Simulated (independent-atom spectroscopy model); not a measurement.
Simulated: angle-resolved photoelectron peak ratio of a uniform film on a substrate, with effective attenuation lengths from TPP-2M inelastic mean free paths (nominal band gaps) corrected for elastic scattering by the single-scattering albedo, Dirac-Hartree-Slater cross sections, magic-angle geometry in the dipole approximation. Angles are from the surface normal. Film GaP (4.03 g/cm³) on GaN (6.15 g/cm³), photon energy 5414.7 eV, peaks P 1s (film) and N 1s (substrate).

Attenuation lengths: 5.37 nm for the film peak in the film, 7.83 nm for the substrate peak in the film and 6.39 nm in the substrate.

Question: The model is R = R∞·[1 − exp(−d/(L_f cos θ))]/exp(−d/(L_s cos θ)), with L_f and L_s the lengths of the film and substrate peaks in the film, and R∞ = 9.400 the ratio of the two bulk signals. How thick is the film?

```
emission angle (°)  film/substrate ratio
                 0                  16.1
                10                  16.4
                20                  17.5
                30                  19.7
                40                  23.6
                45                  26.7
                50                  31.2
                55                  38.0
```

Answer: d = 6.8 nm. At normal emission 1 − exp(−d/L_f) = 0.718 and exp(−d/L_s) = 0.420, which gives R ≈ 16.1.
